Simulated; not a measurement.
Zr$_{2}$NS$_{2}$:
```
CELL_PARAMETERS angstrom
      3.43935     0.00000     0.00000
     -1.71968     2.97857     0.00000
      0.00000     0.00000    38.00000
ATOMIC_POSITIONS crystal
  S  0.33333 0.66667 0.42465
  Zr 0.66667 0.33333 0.46598
  N  0.00000 0.00000 0.50000
  Zr 0.33333 0.66667 0.53402
  S  0.66667 0.33333 0.57535
```
Free-standing layer in the xy plane with vacuum along z and no interaction between images.

Relaxed with PBE.

Problem. Decompose the optical modes at Γ and say which are infrared and Raman allowed.

Solution. Point group -3m: 2A1g + 2A2u + 2Eg + 2Eu. Infrared: A2u, Eu. Raman: A1g, Eg.

Problem. Assign frequencies (DFPT, PBE in a plane-wave PAW code).

Solution. Eg 100, A1g 184, Eg 235, Eu 243, A2u 373, Eu 382, A1g 382, A2u 459 cm⁻¹.

Space group P-3m1 (M2XT2 MXene (fcc sites)-type). The layer was typed in or built on a layer type; whether it exists free-standing was not checked. The PBE relaxation kept the symmetry of its start; whether a distortion lowers the energy is not shown. The workflow began spin-polarised and lost its moments. As this level gives no gap, phonon frequencies hold no LO–TO term and depend on the k-mesh and smearing (Fermi–Dirac, 0.1 eV here).

Potentials: the later of the program's two PAW sets.
